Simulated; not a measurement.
MoS2 with Ga replacing Mo: field gradients at two levels of theory

Cell: a supercell of MoS2 (space group P6_3/mmc) built from an entry of the Crystallography Open Database (COD), with the ions relaxed around the defect (PBE).

```cif
data_structure
_symmetry_space_group_name_H-M 'P 1'
_symmetry_Int_Tables_number 1
_cell_length_a 6.3380
_cell_length_b 6.3380
_cell_length_c 12.3240
_cell_angle_alpha 90.000
_cell_angle_beta 90.000
_cell_angle_gamma 120.000
_cell_volume 428.73
loop_
_atom_site_label
_atom_site_type_symbol
_atom_site_fract_x
_atom_site_fract_y
_atom_site_fract_z
_atom_site_occupancy
Ga1 Ga 0.19611 0.34822 0.27085 1
Mo2 Mo 0.16497 0.83264 0.24880 1
Mo3 Mo 0.66468 0.32950 0.24389 1
Mo4 Mo 0.66471 0.83539 0.24375 1
Mo5 Mo 0.33524 0.16775 0.75015 1
Mo6 Mo 0.33526 0.66782 0.75016 1
Mo7 Mo 0.83518 0.16774 0.75042 1
Mo8 Mo 0.83526 0.66779 0.75096 1
S9 S 0.16846 0.33439 0.62333 1
S10 S 0.16771 0.83400 0.62369 1
S11 S 0.66924 0.33510 0.62373 1
S12 S 0.66923 0.83447 0.62373 1
S13 S 0.31413 0.16528 0.12730 1
S14 S 0.31433 0.64987 0.12703 1
S15 S 0.80850 0.15451 0.11622 1
S16 S 0.82950 0.66487 0.11920 1
S17 S 0.16869 0.33450 0.87673 1
S18 S 0.16949 0.83491 0.87732 1
S19 S 0.66787 0.33369 0.87726 1
S20 S 0.66788 0.83451 0.87727 1
S21 S 0.35105 0.15720 0.38167 1
S22 S 0.35111 0.69399 0.38166 1
S23 S 0.83942 0.16971 0.36963 1
S24 S 0.82922 0.66477 0.37088 1
```

Sites (sets of like atoms) are named by element and the number of their first atom in this list.

First run. Method: Kohn–Sham DFT, PBE, plane waves and PAW, scalar-relativistic, collinear spin, 420 eV cutoff, Γ-centred 4×4×2 k-points, Fermi–Dirac smearing 0.01 eV. Start moments as typed (μB): 1 on each Ga, none on the rest.

| site | atom | V_zz (10²¹ V/m²) | η |
| --- | --- | --- | --- |
| Ga | 1 | -3.37 | 0.43 |
| Mo2 | 2 | -10.82 | 0.08 |
| Mo3 | 3 | -10.71 | 0.19 |
| Mo5 | 5 | -7.58 | 0.00 |
| Mo8 | 8 | -7.42 | 0.01 |
| S10 | 10 | -5.21 | 0.01 |
| S13 | 13 | -3.13 | 0.29 |
| S14 | 14 | -3.09 | 0.27 |
| S15 | 15 | -2.69 | 0.35 |
| S17 | 17 | -5.37 | 0.00 |
| S19 | 19 | -4.99 | 0.01 |
| S21 | 21 | -4.07 | 0.70 |
| S22 | 22 | -4.03 | 0.71 |
| S23 | 23 | -4.27 | 0.59 |

Second run. The same atoms and settings, except that the functional is r2SCAN and the cutoff is 500 eV.

Task: Given the first result, estimate the second.

Result: 

```tsv
site	atom	V_zz	η	change of V_zz
Ga	1	-3.57	0.47	-0.20
Mo2	2	-11.27	0.02	-0.45
Mo3	3	-11.25	0.17	-0.54
Mo5	5	-7.67	0.00	-0.09
Mo8	8	-7.52	0.01	-0.10
S10	10	-5.30	0.01	-0.09
S13	13	-3.06	0.12	+0.07
S14	14	-3.03	0.11	+0.06
S15	15	-2.49	0.81	+0.20
S17	17	-5.46	0.00	-0.09
S19	19	-5.09	0.01	-0.10
S21	21	-4.20	0.73	-0.13
S22	22	-4.16	0.74	-0.13
S23	23	-4.24	0.48	+0.03
```

The largest change of V_zz is on Mo3, from -10.71 to -11.25. In per cent, |V_zz| changes by +6 on Ga, +1 to +5 on Mo, -8 to +3 on S (all sites that start above 2). Where |V_zz| stays above 0.1, η moves most on S15, from 0.35 to 0.81. The table leaves out 5 of the 19 sites, with |V_zz| up to 6.23; their tensors move by 0.09 at most along any direction. The statements above cover all sites.

The defect repeats with the cell of 24 atoms, so it feels its images: sites between two images don't show the values beside a lone defect, and zeros or small values of η there can come from the images' arrangement. Mo and S carry a gradient in the pure host already, so the values there aren't the defect's effect alone. The defect cell has no gap above 0.1 eV on its mesh, so the values can hang on the smearing and the k-mesh. Without spin–orbit coupling (the program notes it for Mo) the gradients can shift by some per cent, and by up to a factor of two, as the program warns. The start moments die out, and the run ends without spin.
For the first run: The centre was started off its lattice site, so that it could distort.
For the second run: The program didn't check the stability of this electronic state in full, so a lower one may lie near.

Cost: of two timed runs behind this (inputs of 24 atoms), the shorter needed 3.3 min of wall time and the longer 19 min, on 4 threads of AMD EPYC 9R14 (Zen 4). Launch command: `dft run input.yaml --threads 4 --pin off --max-ram 8192MiB --backend cpu --events-out ev --progress --plain --runs-dir out`. The machines were shared with other jobs. The program was a development build.
